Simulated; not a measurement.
Starting cell, CaTiO₃ (cubic perovskite):

```xyz
10
Lattice="7.7648 0.0000 0.0000 3.8824 3.8824 0.0000 0.0000 0.0000 3.8824" Properties=species:S:1:pos:R:3 pbc="T T T"
Ca     0.0000     0.0000     0.0000
Ca     3.8824     0.0000     0.0000
Ti     1.9412     1.9412     1.9412
Ti     5.8236     1.9412     1.9412
O      7.7648     1.9412     1.9412
O      3.8824     1.9412     1.9412
O      1.9412     1.9412     0.0000
O      5.8236     1.9412     0.0000
O      1.9412     0.0000     1.9412
O      5.8236     0.0000     1.9412
```

A phonon eigenvector at M = (0.5, 0.5, 0.0) is frozen into this cell: atom i moves by Q times the vector below, so Q is the largest atomic displacement, in Å. The cell is held. (q is in reciprocal vectors of the primitive cell; the cell shown is doubled to hold the pattern.)

```json
[
 {"atom": "O5", "x": "1.000", "y": "0.000", "z": "0.000"},
 {"atom": "O6", "x": "-1.000", "y": "0.000", "z": "0.000"},
 {"atom": "O9", "x": "0.000", "y": "-1.000", "z": "0.000"},
 {"atom": "O10", "x": "0.000", "y": "1.000", "z": "0.000"}
]
```

Atoms not listed stay in place.

All values below come from PBE (plane waves to 420 eV, PAW, scalar-relativistic). k mesh 9×9×9 (Γ-centred), Fermi-Dirac smearing 0.05 eV. The energy includes the smearing's −TS. Stress and pressure are positive under compression. CaTiO3 is run without spin polarisation. CaTiO3 was relaxed with its symmetry unable to fall. The PAW data are the program's earlier set. This is a high-temperature form of CaTiO3. ΔE is measured from the undisplaced structure.

```json
[
 {"Q (Å)": "-0.100", "ΔE (eV/cell)": "0.363", "P (GPa)": "(withheld)", "−dE/dQ from forces (eV/Å)": "7.747"},
 {"Q (Å)": "-0.083", "ΔE (eV/cell)": "(withheld)", "P (GPa)": "(withheld)", "−dE/dQ from forces (eV/Å)": "6.221"},
 {"Q (Å)": "-0.067", "ΔE (eV/cell)": "(withheld)", "P (GPa)": "1.08", "−dE/dQ from forces (eV/Å)": "4.814"},
 {"Q (Å)": "-0.050", "ΔE (eV/cell)": "0.086", "P (GPa)": "0.61", "−dE/dQ from forces (eV/Å)": "3.510"},
 {"Q (Å)": "-0.033", "ΔE (eV/cell)": "0.038", "P (GPa)": "0.27", "−dE/dQ from forces (eV/Å)": "2.290"},
 {"Q (Å)": "-0.017", "ΔE (eV/cell)": "0.009", "P (GPa)": "0.07", "−dE/dQ from forces (eV/Å)": "1.130"},
 {"Q (Å)": "0.000", "ΔE (eV/cell)": "0.000", "P (GPa)": "0.00", "−dE/dQ from forces (eV/Å)": "0.000"},
 {"Q (Å)": "0.017", "ΔE (eV/cell)": "0.009", "P (GPa)": "0.07", "−dE/dQ from forces (eV/Å)": "-1.130"},
 {"Q (Å)": "0.033", "ΔE (eV/cell)": "0.038", "P (GPa)": "0.27", "−dE/dQ from forces (eV/Å)": "-2.290"},
 {"Q (Å)": "0.050", "ΔE (eV/cell)": "0.086", "P (GPa)": "0.61", "−dE/dQ from forces (eV/Å)": "-3.510"},
 {"Q (Å)": "0.067", "ΔE (eV/cell)": "(withheld)", "P (GPa)": "1.08", "−dE/dQ from forces (eV/Å)": "-4.814"},
 {"Q (Å)": "0.083", "ΔE (eV/cell)": "(withheld)", "P (GPa)": "(withheld)", "−dE/dQ from forces (eV/Å)": "-6.221"},
 {"Q (Å)": "0.100", "ΔE (eV/cell)": "0.363", "P (GPa)": "(withheld)", "−dE/dQ from forces (eV/Å)": "-7.747"}
]
```

Problem. What belongs in the gaps?

Solution. 
- -0.100, P (GPa): 2.44
- -0.083, ΔE (eV/cell): 0.247
- -0.083, P (GPa): 1.69
- -0.067, ΔE (eV/cell): 0.155
- 0.067, ΔE (eV/cell): 0.155
- 0.083, ΔE (eV/cell): 0.247
- 0.083, P (GPa): 1.69
- 0.100, P (GPa): 2.44

(For displaced atoms, the force is minus the slope of the energy, and its curvature is a force constant, which sets phonon frequencies.)
